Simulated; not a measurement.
hypothetical TaN (space group Pm-3m)

```
CELL_PARAMETERS angstrom
      4.21319     0.00000     0.00000
      0.00000     4.21319     0.00000
      0.00000     0.00000     4.21319
ATOMIC_POSITIONS crystal
  Ta 0.00000 0.50000 0.50000
  Ta 0.50000 0.00000 0.50000
  Ta 0.50000 0.50000 0.00000
  N  0.50000 0.00000 0.00000
  N  0.00000 0.50000 0.00000
  N  0.00000 0.00000 0.50000
```

These are PBEsol (plane waves to 420 eV, PAW, scalar-relativistic) values and carry that method's errors. DFPT wavenumbers on a 12×12×12 k mesh, in cm⁻¹ and rounded to 5; i marks imaginary ones, q is in fractions of the reciprocal vectors of the cell shown, and the three acoustic modes at Γ are left out. Spin-orbit coupling is left out, though Ta is heavy. TaN is run without spin polarisation. TaN was placed on the given prototype; in this space group it isn't among the measured cells at hand, so it is a hypothetical phase, unless it forms under other conditions; the measured ambient cells at hand have space group No. 189. TaN was relaxed with its symmetry unable to fall.

**Question.** Is the structure dynamically stable at Γ, X = (0.5, 0.0, 0.0), M = (0.5, 0.5, 0.0), R = (0.5, 0.5, 0.5)?

**Answer.** Unstable at this level: the lowest mode is 80i cm⁻¹ at R = (0.5, 0.5, 0.5).

**Question.** Predict the phonon wavenumbers at Γ, X = (0.5, 0.0, 0.0), M = (0.5, 0.5, 0.0), R = (0.5, 0.5, 0.5).

**Answer.** 
```csv
q,wavenumbers (cm⁻¹)
Γ,"130 (×3), 175 (×3), 330 (×3), 560 (×3), 570 (×3)"
"X = (0.5, 0.0, 0.0)","40 (×2), 70 (×2), 110, 130, 160 (×2), 165, 330 (×2), 380, 495 (×2), 545 (×2), 595, 635"
"M = (0.5, 0.5, 0.0)","30i, 70 (×2), 85, 115, 130, 145 (×2), 200, 330, 390, 410, 480 (×2), 550, 590 (×2), 660"
"R = (0.5, 0.5, 0.5)","80i (×3), 70 (×2), 185, 220 (×3), 330 (×2), 450, 520 (×3), 660 (×3)"
```
